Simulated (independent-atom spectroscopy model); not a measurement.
## Microprobe k-ratios of GaP

Material: GaP, density 4.14 g/cm³ (nominal value). Simulated microprobe data: single-scattering Monte Carlo (8000 tracks, Dirac elastic cross sections, Joy-Luo stopping), k-ratios against notional pure-element standards, absorption on the way out, no fluorescence or Coster-Kronig feeding. H to Be give no line.

Beam 15 keV at normal incidence, take-off angle 40°.

| line | mass share (%) | k-ratio | k / mass fraction | escaping fraction | mean depth (nm) |
| --- | --- | --- | --- | --- | --- |
| Ga Lα | 69.2 | 0.658 | 0.95 | 0.69 | 440 |
| P Kα | 30.8 | 0.236 | 0.77 | 0.64 | 420 |

Run: 0.60 s of CPU time on 1 thread of Intel(R) Xeon(R) Processor @ 2.60GHz (shared host), peak memory 0.87 GiB. The time includes the standards where they had not yet been cached.
